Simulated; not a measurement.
Input file for the program:

Input:
```yaml
crystal:
  lattice:
    - [2.0142874879, 1.1629494234, 8.4914336173]
    - [-2.0142874879, 1.1629494234, 8.4914336173]
    - [0.0, -2.3258988468, 8.4914336173]
  atoms:
    - { symbol: In, position: [0.8891607072, 0.8891607072, 0.8891607072] }
    - { symbol: In, position: [0.9986519189, 0.9986519189, 0.9986519189] }
    - { symbol: Se, position: [0.3815040841, 0.3815040841, 0.3815040841] }
    - { symbol: Se, position: [0.1729832898, 0.1729832898, 0.1729832898] }
kpoints:
  mp_grid: { grid: [8, 8, 8] }
  band_path:
    path:
      - [[0.0, 0.0, 0.0], [0.5, 0.5, 0.5], [0.8208287749, 0.1791712251, 0.5]]  # Γ-T-H_2
      - [[0.5, -0.1791712251, 0.1791712251], [0.5, 0.0, 0.0], [0.0, 0.0, 0.0], [0.3395856125, -0.3395856125, 0.0]]  # H_0-L-Γ-S_0
      - [[0.6604143875, 0.0, 0.3395856125], [0.5, 0.0, 0.5], [0.0, 0.0, 0.0]]  # S_2-F-Γ
      - [VBM, CBM]
    npoints: 16
hamiltonian:
  xc: r2scan
  dispersion: d4
  pseudopotentials: { kind: paw }
scf:
  n_extra_bands: 8
  convergence: { dr2_threshold: 0.0000000001 }
  occupations: { method: fixed }
checkpoint: { write: static.run }
output:
  forces: true
  stress: true
  eigenvalues: true
  cutoff_correction: 700 eV
  dos:
    e_range: [-15.0, 12.0]
    de: 0.05
    nscf_kmesh: { grid: [12, 12, 12] }
    projected: { site_lists: { cell: [In, Se] } }
```

Output (shortened):

```
basis.fft_grid_basis auto: the FFT boxes are laid along the combinations [[1, 0, -1], [0, 1, -1], [0, 0, 1]] of the cell's own vectors, 4.029, 4.029 and 8.804 …
Pseudopotential: In, paw, valence charge 13
Pseudopotential: Se, paw, valence charge 16
Functional definition: r2SCAN
Crystal: 4 atoms, lattice volume = 119.348 Å³
Basis set: ecut = 500 eV, 3019 PW (Γ), FFT grids on a1−a3, a2−a3, a3, exchange–correlation on 120×120×288 points (64 copies of the dense FFT grid, shifted against one another)
Bands: 37, of which v1, the nominal top of the filled ones, is band 29 counted from 1 (28 counted from 0)
Symmetry: 6 space group operations
Space group: R3m (ITA 160), of the structure as read, at distance tolerance 4.9e-5 Å
k-points: 65 of 512 (time reversal used)
SCF iter   1: F=—  HF=-22183.038514 eV  |F-HF|=—  |Δ(HF+E_count)|=         —  Δρ=5.94e-3  dr2=3.31e-2  dr2_τ=1.53e-2  ethr=1.77e-3  ⟨swp⟩=5.0  Hψ=8518  notcnv=0  defer=390
preconditioner: auto → Resta (q_TF=auto, 2.419 Å⁻¹)
SCF iter   2: F=—  HF=-22183.050153 eV  |F-HF|=—  |Δ(HF+E_count)|=   1.16e-2  Δρ=2.38e-3  dr2=4.81e-3  dr2_τ=2.43e-4  ethr=5.70e-5  ⟨swp⟩=2.1  Hψ=4295  notcnv=0  defer=390
SCF iter   3: F=—  HF=-22183.050477 eV  |F-HF|=—  |Δ(HF+E_count)|=   3.24e-4  Δρ=7.09e-4  dr2=5.35e-4  dr2_τ=1.55e-5  ethr=8.29e-6  ⟨swp⟩=2.6  Hψ=3564  notcnv=0  defer=390
SCF iter   4: F=—  HF=-22183.050565 eV  |F-HF|=—  |Δ(HF+E_count)|=   8.79e-5  Δρ=1.68e-4  dr2=4.74e-5  dr2_τ=2.02e-6  ethr=9.22e-7  ⟨swp⟩=3.0  Hψ=4262  notcnv=0  defer=390
SCF iter   5: F=—  HF=-22183.050566 eV  |F-HF|=—  |Δ(HF+E_count)|=   1.85e-6  Δρ=5.51e-5  dr2=4.77e-6  dr2_τ=1.21e-7  ethr=8.18e-8  ⟨swp⟩=2.0  Hψ=3872  notcnv=0  defer=175
SCF iter   6: F=—  HF=-22183.050571 eV  |F-HF|=—  |Δ(HF+E_count)|=   4.89e-6  Δρ=1.57e-5  dr2=5.30e-7  dr2_τ=9.48e-9  ethr=8.22e-9  ⟨swp⟩=2.0  Hψ=3320  notcnv=0  defer=158
SCF iter   7: F=—  HF=-22183.050572 eV  |F-HF|=—  |Δ(HF+E_count)|=   2.75e-7  Δρ=4.56e-6  dr2=3.43e-8  dr2_τ=2.58e-9  ethr=9.13e-10  ⟨swp⟩=2.0  Hψ=3409  notcnv=0  defer=158
SCF iter   8: F=—  HF=-22183.050572 eV  |F-HF|=—  |Δ(HF+E_count)|=   2.42e-8  Δρ=1.60e-6  dr2=3.44e-9  dr2_τ=5.01e-10  ethr=5.91e-11  ⟨swp⟩=2.0  Hψ=3482  notcnv=0  defer=158
SCF iter  10: F=-22183.050572 eV  HF=-22183.050572 eV  |F-HF|=1.82e-11  |Δ(HF+E_count)|=  1.53e-10  Δρ=7.89e-8  dr2=1.06e-11  dr2_τ=4.62e-13  ethr=1.00e-12  ⟨swp⟩=11.2  Hψ=12750  notcnv=0
SCF 1 converged in 10 iterations: F = -22183.050572 eV  dr2 = 1.06e-11
NSCF: frozen V_eff on 32 k-points
NSCF: frozen V_eff on 32 k-points
NSCF: frozen V_eff on 17 k-points
NSCF: frozen V_eff on 3 k-points
NSCF: frozen V_eff on 3 k-points
NSCF: frozen V_eff on 3 k-points
NSCF: frozen V_eff on 3 k-points
NSCF: frozen V_eff on 3 k-points
NSCF: frozen V_eff on 132 k-points
NSCF: frozen V_eff on 189 k-points
SCF converged after 10 iterations
Free energy (F): -22183.050572 eV
Harris-Foulkes:  -22183.050572 eV  (|F-HF|=1.82e-11)
Internal energy: -22183.050572 eV  (E = F + TS)
E sigma→0 (E₀):  -22183.050572 eV
Estimated correction to a cutoff of 700 eV: -0.001540 eV
Fermi energy:    6.775902 eV
--- Per-component energies (eV) ---
  E_band       = -969.108658
  E_kinetic    = 722.743990
  E_local      = -8005.960655  (includes V_loc(G=0)·N_el)
  E_nonlocal   = -454.846392
  E_hartree    = 3690.380097
  E_xc         = -597.804252
  E_vxc        = -423.937856  (∫ρ·V_xc dr)
  E_paw        = -12219.708817  (= ΣΔE_a)
  E_vpaw       = -213.055642  (= ΣTr[D̂ρ^β])
  E_aug_tail   = -0.000403  (compensation charges beyond the density's cutoff)
  E_vtau       = 25.188065  (kinetic-family band-sum trace: ∫τ·v_τ [+ j·A + Jᵃ·Aᵃ] dr)
  E_ewald      = -5315.815057
  E_disp       = -0.440634  (pairwise vdW)
  E_core_change = -1.598449  (= ΣΔE_core)
  E_smearing   =  0.000000  (= −TS)
  E_closure    =  0.000000  (closes the sum)
  Σ components = -22183.050572   (vs F -22183.050572, Δ=0.00e0)
  [band-id]    e_kinetic+e_local+e_nonlocal+2·e_hartree+e_vxc+e_vpaw+e_augmentation_tail+e_vtau = -969.108698   (vs E_band -969.108658, Δ=-4.00e-5)
--- Forces (eV/Å), atoms counted from 1 ---
  atom   1  In     0.00000000     0.00000000     0.00019274
  atom   2  In     0.00000000     0.00000000    -0.00024844
  atom   3  Se     0.00000000     0.00000000     0.00002248
  atom   4  Se     0.00000000     0.00000000     0.00003307
  max |Σ_I F_I| component: 1.43e-7 eV/Å
--- Stress (GPa, compression-positive) ---
        0.001050       0.000000       0.000000
        0.000000       0.001050       0.000000
        0.000000       0.000000      -0.002865
  P = ⅓ Tr σ = -0.0003 GPa (-0.003 kbar)
--- Band table (eV; the first three rows and the last of 65) ---
  k-point 0: bands = ["-41.4313", "-41.4313", "-41.4290", "-41.4290", "-41.4001", "-41.4001", "-41.3988", "-41.3988", "-41.3877", "-41.3867", "-8.5538", "-8.3577", "-8.3577", "-8.2698", "-8.2698", "-8.2545", "-8.2545", "-8.0633", "-8.0633", "-8.0528", …
  k-point 1: bands = ["-41.4313", "-41.4312", "-41.4290", "-41.4290", "-41.4002", "-41.4001", "-41.3988", "-41.3988", "-41.3877", "-41.3867", "-8.5563", "-8.4132", "-8.3549", "-8.3353", "-8.2586", "-8.2585", "-8.2469", "-8.0980", "-8.0647", "-7.9947", …
  k-point 2: bands = ["-41.4313", "-41.4311", "-41.4290", "-41.4289", "-41.4002", "-41.4001", "-41.3989", "-41.3988", "-41.3876", "-41.3866", "-8.5937", "-8.4802", "-8.4543", "-8.3516", "-8.2686", "-8.2315", "-8.2248", "-8.1161", "-8.0679", "-7.9414", …
  k-point 64: bands = ["-41.4313", "-41.4313", "-41.4290", "-41.4290", "-41.4001", "-41.4001", "-41.3988", "-41.3988", "-41.3877", "-41.3867", "-8.5536", "-8.3579", "-8.3579", "-8.2697", "-8.2697", "-8.2545", "-8.2545", "-8.0632", "-8.0632", "-8.0602", …
```

Cost: roughly 3 core-minutes on shared cores.

The workflow started from a Materials Project entry (that database holds measured and hypothetical structures alike); the Crystallography Open Database files this formula in space group No. 160, but the cells were not matched. The r²SCAN+D4 relaxation kept the symmetry of its start; whether a distortion lowers the energy is not shown. Scalar-relativistic: spin–orbit coupling is off unless named, which matters more the heavier the elements.

Potentials: the later of the program's two PAW sets.

The program is a plane-wave DFT code.
